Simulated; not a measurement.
## BeRe: balancing the decomposition

Method: DFT PBE, scalar-relativistic, plane waves, PAW. Settings: cutoff 420 eV, Γ-centred meshes spaced at most about 0.3 Å⁻¹, and about 0.25 Å⁻¹ or finer for metals (2π included), Gaussian smearing. No spin polarisation.

Formation energies are uncorrected and refer to the elements' standard structures at the same level.

Temperature and zero-point effects are left out. These runs have no spin–orbit coupling, which can matter for Re.

A trial structure of BeRe (reached from: a relaxed cell, shaken at random and relaxed again; relaxed: space group P4/mmm (No. 123), a = 2.989 Å, c = 2.580 Å) has a formation energy of 0.149 eV/atom. At its composition the lowest mixture among the elements and 2 reference phases computed alike (others may be missing) consists of these:

```json
{"phase": "Re (solid)", "source": "element", "ΔE_f (eV/atom)": "-0.002"}
{"phase": "Be2Re (P6_3/mmc)", "source": "Materials Project", "ΔE_f (eV/atom)": "-0.371"}
```

The lowest database cell of Re (-0.002) lies slightly below the reference, hence the non-zero entry.

**Question.** Write the balanced decomposition and find its energy per atom, per formula unit and per mole of formula units.

**Answer.** Balancing Be and Re gives 2 BeRe → Re + Be2Re. The left side holds 4 atoms, and the products take 1/4 (Re) and 3/4 (Be2Re) of them. The mixture therefore lies at 1/4 × (-0.002) + 3/4 × (-0.371) = -0.279 eV/atom. The reaction energy is -0.279 − (0.149) = -0.428 eV/atom. Times 2 atoms that is -0.856 eV per BeRe, and times 96.485 it is -83 kJ per mole of BeRe. Decomposition is downhill, so the trial structure is unstable against this mixture.
